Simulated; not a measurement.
Input and command of a plane-wave DFT calculation:

```yaml
crystal:
  lattice:
    - [4.056765719, 0.0, 0.0]
    - [0.0, 4.056765719, 0.0]
    - [0.0, 0.0, 4.0150678296]
  atoms:
    - { symbol: Nb, position: [0.0, 0.5, 0.5] }
    - { symbol: Nb, position: [0.5, 0.0, 0.5] }
    - { symbol: Nb, position: [0.5, 0.5, 0.0] }
    - { symbol: Ru, position: [0.0, 0.0, 0.0] }
basis:
  ecutwfc: 420
kpoints:
  mp_grid: { grid: [4, 4, 4] }
hamiltonian:
  xc: pbe
scf:
  occupations: { method: gaussian, width: 0.1 }
  lower_state_search: "off"
output:
  forces: true
  stress: true
  eigenvalues: true
relax:
  adjacent_minimum: "off"
  f_tol: 0.04
  max_steps: 70
  cell: { stress_tol: 0.4 }
```

```bash
dft run input.yaml --threads 1 --pin off --max-ram 2560MiB --backend cpu --events-out ev --progress --plain --runs-dir out
```

Processor: Arm Neoverse V2, 1 thread, on a host shared with other jobs.

Question: How long does it run, and how much memory does it take?

Answer: About 29 s on 1 thread of Arm Neoverse V2 (shared host), peak memory 0.35 GiB. It solves 33 bands at 18 k points (the mesh reduced by the symmetry that the task leaves, which can be less than the crystal's) with about 1347 plane waves (on the last cell), in 82 SCF iterations over 13 ionic steps.
